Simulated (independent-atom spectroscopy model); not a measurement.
## Sr₂HoCu₃Pb₂O₈: ion backscattering

Material: Sr₂HoCu₃Pb₂O₈, density 7.601 g/cm³ (from a DFT-relaxed cell). Simulated ion backscattering from a thin film (Rutherford cross sections with L'Ecuyer screening, mean atomic weights, no energy loss or resonances); ideal resolution, and atoms about as light as the ion give no peak.

Conditions: 1 MeV ⁴He ions, scattering angle 160°.

| energy (keV) | assignment | relative intensity | kinematic factor | cross section (b/sr) |
| --- | --- | --- | --- | --- |
| 371 | O | 3.5 | 0.3708 | 0.312 |
| 783 | Cu | 19.1 | 0.7830 | 4.56 |
| 837 | Sr | 21.9 | 0.8375 | 7.82 |
| 910 | Ho | 33.7 | 0.9101 | 24.0 |
| 928 | Pb | 100.0 | 0.9278 | 35.7 |
